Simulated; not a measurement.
TeO2:
```
CELL_PARAMETERS angstrom
      4.43441     0.00000     0.00000
      0.00000     4.88378     0.00000
      0.00000     0.00000     8.78168
ATOMIC_POSITIONS crystal
  Te 0.38143 0.03235 0.60250
  Te 0.11857 0.96765 0.10250
  Te 0.88143 0.46765 0.39750
  Te 0.61857 0.53235 0.89750
  O  0.77393 0.14321 0.53986
  O  0.72607 0.85679 0.03986
  O  0.27393 0.35679 0.46014
  O  0.22607 0.64321 0.96014
  O  0.17069 0.75321 0.27508
  O  0.32931 0.24679 0.77508
  O  0.67069 0.74679 0.72492
  O  0.82931 0.25321 0.22492
```

Relaxed with r²SCAN. Special points in fractions of this cell's reciprocal vectors: Γ (0.000, 0.000, 0.000); X (0.500, 0.000, 0.000); S (0.500, 0.500, 0.000); Y (0.000, 0.500, 0.000); Z (0.000, 0.000, 0.500); U (0.500, 0.000, 0.500); R (0.500, 0.500, 0.500); T (0.000, 0.500, 0.500).

Task: List the band energies nearest the valence-band maximum at these points for the unnamed program at the r²SCAN with spin–orbit coupling level (PAW).

Result: In eV from the valence-band maximum; about four levels below and three above (degenerate sets whole), none deeper than 8.9 eV; points with the same levels are listed once.

| k | below | above |
|---|---|---|
| Γ | -0.48 -0.48 -0.01 -0.01 | 4.13 4.13 4.54 4.54 |
| X | -0.38 -0.38 -0.36 -0.36 | 3.89 3.89 4.06 4.06 |
| S | -0.58 -0.58 -0.58 -0.58 | 3.86 3.86 3.86 3.86 |
| Y | -0.41 -0.41 -0.41 -0.41 | 3.98 3.98 4.35 4.35 |
| Z | -0.20 -0.20 -0.18 -0.18 | 3.77 3.77 3.80 3.80 |
| U | -0.44 -0.44 -0.44 -0.44 | 4.13 4.13 4.13 4.13 |
| R | -0.59 -0.59 -0.59 -0.59 -0.59 -0.59 | 4.03 4.03 4.12 4.12 |
| T | -0.54 -0.54 -0.54 -0.54 | 4.25 4.25 4.25 4.25 |

Space group P2_12_12_1. The workflow started from a Materials Project entry (that database holds measured and hypothetical structures alike); the Crystallography Open Database files this formula in space group No. 19, but the cells were not matched. Whether it is the stable phase at ambient conditions was not checked. Symmetry was held in the r²SCAN relaxation; its stability against distortions is not shown here.

Potentials: the earlier of the program's two PAW sets.
